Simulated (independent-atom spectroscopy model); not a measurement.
**X-ray reflectivity of Zr / WO₃ / MgO / InP**

Simulated: specular X-ray reflectivity by Parratt recursion with Névot-Croce roughness and Henke factors; no beam divergence or background; θ is the grazing angle of incidence, not 2θ. Photon energy 8047.8 eV; layers from the top.

```csv
layer,density (g/cm³),thickness (nm),roughness of its top (nm)
Zr,6.12,9.44,0.22
WO₃,6.19,23.5,0.56
MgO,3.25,1.97,0.51
InP,4.81,substrate,0.45
```

| θ (°) | log₁₀ R |
| --- | --- |
| 0.08 | -0.01 |
| 0.11 | -0.02 |
| 0.14 | -0.02 |
| 0.17 | -0.03 |
| 0.2 | -0.04 |
| 0.23 | -0.05 |
| 0.26 | -0.06 |
| 0.29 | -0.09 |
| 0.32 | -0.19 |
| 0.35 | -0.61 |
| 0.38 | -0.76 |
| 0.41 | -1.06 |
| 0.44 | -1.41 |
| 0.47 | -1.37 |
| 0.5 | -1.61 |
| 0.53 | -2.08 |
| 0.56 | -1.92 |
| 0.59 | -1.90 |
| 0.62 | -2.28 |
| 0.65 | -2.47 |
| 0.68 | -2.16 |
| 0.71 | -2.20 |
| 0.74 | -2.61 |
| 0.77 | -2.73 |
| 0.8 | -2.43 |
| 0.83 | -2.48 |
| 0.86 | -2.93 |
| 0.89 | -3.13 |
| 0.92 | -2.77 |
| 0.95 | -2.78 |
| 0.98 | -3.23 |
| 1.01 | -3.47 |
| 1.04 | -3.02 |
| 1.07 | -2.98 |
| 1.1 | -3.34 |
| 1.13 | -3.65 |
| 1.16 | -3.24 |
| 1.19 | -3.13 |
| 1.22 | -3.40 |
| 1.25 | -3.84 |

The reflectivity stays below one half from 0.35° on. Away from its ends the grid shows 7 minima deeper than 0.02 in log₁₀ R, and log₁₀ R is -3.8 at 1.25°.
